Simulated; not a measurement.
A generated cell, not matched to a known phase here, of CaSi$_{2}$: I4/mmm (No. 139), tI6; a = 3.3643 Å, b = 3.3643 Å, c = 10.2262 Å, α = 90.00°, β = 90.00°, γ = 90.00°; Ca 2a (0.000, 0.000, 0.000); Si 4e (0.000, 0.000, 0.292). Level of theory: PBEsol (plane waves to 420 eV, PAW, scalar-relativistic). Element references, the lowest calculated here: Si (Fd-3m), Ca (Fm-3m).

### Question
Predict the formation energy of this I4/mmm form of CaSi2 from the elements from PBEsol.

### Answer
-0.25 eV/atom.

A lower structure of this composition may exist.

Static energies, no anion corrections, no zero-point energy. Values are rounded to 0.01 eV/atom. Not shown to be the ambient phase of their composition (a lower form may be missing, and a cell relaxed within its start's symmetry can be a saddle point): CaSi2 (I4/mmm). The compounds carry no spin polarisation.
